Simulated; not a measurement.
**NaTl-type ThMg**

Level of theory: DFT, PBEsol, scalar-relativistic, no spin polarisation; plane waves to 420 eV with PAW datasets, Γ-centred 8×8×8 mesh, 0.05 eV Gaussian smearing; PAW files: the program's generated set soft_2.

```cif
data_structure
_symmetry_space_group_name_H-M 'P 1'
_symmetry_Int_Tables_number 1
_cell_length_a 5.3887
_cell_length_b 5.3887
_cell_length_c 5.3887
_cell_angle_alpha 60.000
_cell_angle_beta 60.000
_cell_angle_gamma 60.000
_cell_volume 110.65
loop_
_atom_site_label
_atom_site_type_symbol
_atom_site_fract_x
_atom_site_fract_y
_atom_site_fract_z
_atom_site_occupancy
Th1 Th 0.75000 0.75000 0.75000 1
Th2 Th 0.50000 0.50000 0.50000 1
Mg1 Mg 0.00000 0.00000 0.00000 1
Mg2 Mg 0.25000 0.25000 0.25000 1
```

The cell came from substitution into a structure type; no database entry of this phase was matched, which doesn't show that none exists.

Task: Which orbitals carry the states at the Fermi level, and how many states are there?

Result: Within 0.1 eV of it: Th 6d 69 %, Th 5f 19 % (shares among the projected shells; no valence p shell of Th is among them). The density of states at the Fermi level is about 5.8 states/eV per cell, averaged over 0.3 eV.

Density of states (tetrahedra, averaged over 0.4 eV; states/eV per cell of 4 atoms; energy in eV from the Fermi level; projections on Löwdin-orthogonalised atomic orbitals, summed over sites):

```csv
E,total,Th 5f,Th 6d,Th 7s,Mg 3s,Th 6p
-5.65,0.1,0.0,0.0,0.0,0.0,0.0
-5.25,0.2,0.0,0.0,0.1,0.1,0.0
-4.85,0.4,0.0,0.0,0.2,0.1,0.0
-4.45,0.6,0.0,0.0,0.2,0.2,0.0
-4.05,0.8,0.0,0.1,0.3,0.3,0.0
-3.65,1.8,0.0,0.5,0.4,0.8,0.1
-3.25,2.6,0.0,1.4,0.2,0.9,0.1
-2.85,2.0,0.0,1.2,0.2,0.5,0.0
-2.45,0.8,0.0,0.6,0.0,0.2,0.0
-2.05,2.6,0.1,1.6,0.7,0.1,0.0
-1.65,4.3,0.2,2.9,0.7,0.1,0.0
-1.25,2.7,0.2,1.9,0.3,0.1,0.0
-0.85,1.4,0.2,0.9,0.1,0.0,0.0
-0.45,5.5,0.7,3.6,0.6,0.2,0.1
-0.05,6.2,1.0,4.1,0.5,0.2,0.1
0.35,4.3,1.1,2.5,0.1,0.1,0.1
0.75,5.7,2.4,2.6,0.2,0.2,0.1
1.15,8.8,5.4,2.3,0.2,0.3,0.1
1.55,13.8,10.9,1.7,0.2,0.3,0.1
1.95,10.2,8.1,1.0,0.2,0.2,0.1
2.35,19.1,16.4,1.6,0.2,0.1,0.1
2.75,6.2,5.4,0.6,0.0,0.0,0.0
3.15,9.3,8.3,0.5,0.0,0.0,0.0
3.55,5.7,3.7,1.3,0.1,0.1,0.0
3.95,2.2,1.0,0.7,0.1,0.2,0.0
```

No spin–orbit coupling, a notable omission for heavy elements.

Time and hardware: the PBEsol single point behind this (4 atoms in its input) took 13 s of wall time on 4 threads (processor not recorded). The program was a development build.
